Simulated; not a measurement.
Zn4Te3S:
```xyz
8
Lattice="4.1778 0.0000 0.0000 0.0000 4.1778 0.0000 0.0000 0.0000 11.7071" Properties=species:S:1:pos:R:3 pbc="T T T"
Zn     2.0889     0.0000    10.5192
S      0.0000     0.0000     0.0000
Zn     0.0000     2.0889     1.1879
Te     2.0889     2.0889     2.7434
Zn     2.0889     0.0000     4.2943
Te     0.0000     0.0000     5.8535
Zn     0.0000     2.0889     7.4128
Te     2.0889     2.0889     8.9637
```

Relaxed with PBEsol. Independent-particle spectrum: no excitons, no local fields, no scissors shift; 0.1 eV broadening; ε₁ of the summed bands alone.

Problem. Tabulate the dielectric function from the unnamed program at the PBEsol level (PAW).

Solution. 

```tsv
E (eV)	ε₁ xx	ε₂ xx	ε₁ zz	ε₂ zz
0.0	8.97	0.00	9.04	0.00
0.5	9.13	0.00	9.20	0.00
1.0	9.96	0.09	9.82	0.00
1.5	10.26	1.10	10.84	1.07
2.0	11.18	1.49	11.60	1.82
2.5	13.35	3.38	13.01	3.77
3.0	10.80	7.51	10.93	6.32
3.5	11.23	7.54	10.78	7.86
4.0	11.90	9.78	12.14	8.68
4.5	9.03	19.00	7.84	23.67
5.0	-0.59	13.76	-3.08	16.02
5.5	-2.44	10.55	-3.93	9.27
6.0	-2.73	9.49	-2.83	7.63
6.5	-4.21	6.99	-3.44	7.08
7.0	-3.64	4.93	-3.62	5.24
7.5	-2.96	4.26	-3.13	3.70
8.0	-3.04	3.08	-2.67	3.19
8.5	-2.26	2.49	-2.22	2.31
9.0	-2.00	2.04	-1.85	2.00
9.5	-1.51	1.87	-1.42	1.90
10.0	-1.63	1.69	-1.48	1.79
10.5	-1.49	1.28	-1.39	1.40
11.0	-1.12	0.99	-1.15	1.10
11.5	-0.86	0.97	-0.88	0.99
12.0	-0.82	0.85	-0.88	0.90
```

Problem. From ε at 1.6 eV (xx: 10.34 + 1.16i), find n, k, the normal reflectivity and the absorption coefficient.

Solution. n = 3.22, k = 0.180, R = 28 %, α = 2kE/ħc = 29000 cm⁻¹.

With all bands, ε∞ without local fields is 9.08 (xx = yy), 9.16 (zz). DFPT, with local fields, gives 8.54 (xx = yy), 8.47 (zz).

Space group P-4m2. The start of the workflow was typed in or built on a structure type; neither database checked (COD, Materials Project) lists it. Whether it is the stable phase at ambient conditions was not checked. The PBEsol relaxation kept the symmetry of its start; whether a distortion lowers the energy is not shown. Spin–orbit coupling is left out wherever it is not named.

Potentials: the earlier of the program's two PAW sets. The files were generated under PBE; for other functionals the program regenerates the frozen cores, and for LDA and PBEsol the local potential too.
